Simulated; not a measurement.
Rb2O2:
```xyz
4
Lattice="-2.1323 3.0312 3.5959 2.1323 -3.0312 3.5959 2.1323 3.0312 -3.5959" Properties=species:S:1:pos:R:3 pbc="T T T"
Rb     0.0000     0.0000     1.8655
Rb     0.0000     0.0000     5.3264
O      0.0000     3.7914     0.0000
O      0.0000     2.2710     0.0000
```

Relaxed with PBE. Special points in fractions of this cell's reciprocal vectors: Γ (0.000, 0.000, 0.000); X (0.500, 0.500, -0.500); F2 (0.338, 0.662, -0.338); Σ0 (-0.338, 0.338, 0.338); Y0 (0.428, -0.428, 0.428); U0 (0.572, 0.428, -0.428); R (0.000, 0.500, 0.000); W (0.250, 0.250, 0.250); S (0.500, 0.000, 0.000); T (0.000, 0.000, 0.500).

Problem. List the band energies nearest the valence-band maximum at these points for DFT-PBE with PAW potentials.

Solution. In eV from the valence-band maximum; about four levels below and three above (degenerate sets whole), none deeper than 8.9 eV; points with the same levels are listed once.

| k | below | above |
|---|---|---|
| Γ | -3.62 -3.62 -0.46 0.00 | 1.89 3.07 4.45 |
| X | -3.88 -3.36 -0.31 -0.18 | 2.84 3.79 4.46 |
| F2 | -3.52 -3.40 -0.37 -0.36 | 3.11 3.81 5.14 |
| Y0 | -3.84 -3.37 -0.32 -0.20 | 2.81 3.67 4.62 |
| R | -3.47 -3.36 -0.50 -0.29 | 3.26 3.77 5.69 |
| W | -3.47 -3.34 -0.54 -0.51 | 3.37 3.92 4.91 |
| S | -3.66 -3.48 -0.31 -0.29 | 2.43 4.56 4.74 |
| T | -3.52 -3.31 -0.55 -0.51 | 3.16 3.80 4.41 |

Space group Immm. The first step of the workflow began from a Materials Project structure, measured or hypothetical; the Crystallography Open Database files this formula in space group No. 71, but the cells were not matched. Its standing as an ambient phase is unchecked. The PBE relaxation kept the symmetry of its start; its stability against distortions is not shown here. Spin–orbit coupling is left out wherever it is not named.

Potentials: the later of the program's two PAW sets.
